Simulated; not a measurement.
Input:

CuCl:
```cif
data_Cl3Cu3
_chemical_formula_sum 'Cu3 Cl3'
_space_group_name_H-M_alt 'P 1'
_space_group_IT_number 1
_cell_length_a 3.98109
_cell_length_b 3.98109
_cell_length_c 8.96708
_cell_angle_alpha 90.000
_cell_angle_beta 90.000
_cell_angle_gamma 120.000
loop_
_space_group_symop_operation_xyz
  'x, y, z'
loop_
_atom_site_label
_atom_site_type_symbol
_atom_site_fract_x
_atom_site_fract_y
_atom_site_fract_z
_atom_site_occupancy
Cu1 Cu 0.22006 0.00000 0.33333 1
Cu2 Cu 0.00000 0.22006 0.66667 1
Cu3 Cu 0.77994 0.77994 0.00000 1
Cl1 Cl 0.56283 0.00000 0.83333 1
Cl2 Cl 0.00000 0.56283 0.16667 1
Cl3 Cl 0.43717 0.43717 0.50000 1
```

This is the PBEsol-relaxed structure.

Task: All from PBEsol in a plane-wave PAW code, unless another level is named. Estimate the electronic dielectric constant ε∞ (DFPT).

Result: 4.35 (xx = yy), 4.76 (zz).

Task: And the Born charges (a third of the trace)?

Result: Cu +0.76, Cl -0.76 e.

Space group P3_121. The start of the workflow was typed in or built on a structure type; neither database checked (COD, Materials Project) lists it. It is not the phase usual at ambient conditions (space group No. 216). The PBEsol relaxation kept the symmetry of its start; of distortions, only those at the zone centre were tested, and one mode there is weakly imaginary. The workflow began spin-polarised and lost its moments.

Potentials: the later of the program's two PAW sets.
